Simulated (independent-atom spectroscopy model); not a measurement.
## Electron backscattering and penetration of EuPSe₃

Material: EuPSe₃, density 5.251 g/cm³ (from a DFT-relaxed cell). Monte Carlo simulation with 6000 electron tracks, free-atom Dirac elastic cross sections and the Joy-Luo stopping power; no straggling, secondaries or channelling.

Input settings:

```yaml
task: "sem"
elements: ["Eu", "P", "Se"]
counts: [1, 1, 3]
density: 5.251   # g/cm^3
beam_energy: [5, 7, 10]   # keV
tilt: 60   # deg
```

Beam tilt 60° from the normal.

```
beam (keV)  backscatter coefficient  mean exit energy / beam energy  depth holding 99 % of tracks (nm)  median deposition depth (nm)  radius holding 90 % of exits (nm)
         5                     0.52                            0.77                                180                            45                                110
         7                     0.54                            0.78                                310                            76                                180
        10                     0.56                            0.79                                540                           140                                320
```

Run: 0.65 s of CPU time on 1 thread of Intel(R) Xeon(R) Processor @ 2.60GHz (shared host), peak memory 0.87 GiB.
